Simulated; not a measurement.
The relaxed structure here is a generated cell of TiB2: the first start was made by placing the elements on the sites of a structure type, and the end was not matched to a known phase here, so it may be hypothetical. Known forms of TiB2 include space group No. 191.

One stationary structure of TiB$_{2}$. These are PBE (plane waves to 420 eV, PAW, scalar-relativistic) values and carry that method's errors.

```xyz
6
Lattice="0.0000 2.6124 6.9161 1.5227 0.0000 6.9161 1.5227 2.6124 0.0000" Properties=species:S:1:pos:R:3 pbc="T T T"
Ti     1.5227     2.6124     0.2461
Ti     1.5227     2.6124     3.4179
B      1.5227     3.4866     8.7103
B      1.5227     1.7383     8.7103
B      1.5227     4.3455     5.0051
B      1.5227     0.8794     5.0051
```

**Question.** Determine the symmetry and give the standard cell with its independent sites.

**Answer.** Space group Fmm2 (No. 42); a = 3.0455 Å, b = 5.2249 Å, c = 13.8322 Å, α = β = γ = 90.00°

```tsv
atom	site	symmetry	x	y	z
Ti	4a	mm2	0.0000	0.0000	0.9822
Ti	4a	mm2	0.0000	0.0000	0.7529
B	8c	m..	0.0000	0.1673	0.3703
B	8c	m..	0.0000	0.1683	0.1382
```

**Question.** Give the shortest distances between elements (the closest pairs, up to four, under 3.6 Å).

**Answer.** B–B 1.75 Å; B–Ti 2.33 Å; Ti–Ti 3.02 Å.

| Item | Value |
|---|---|
| Volume per atom | 9.17 Å³ |
| Band gap | no gap (metallic) |
| Density of states at the Fermi level | about 0.26 states/eV/atom (0.05 eV Fermi–Dirac broadening, 14×14×14 k-mesh) |

No spin polarisation in the result.

The run could not lose the symmetry of its start: the end is stationary, and may be a saddle point rather than a minimum.
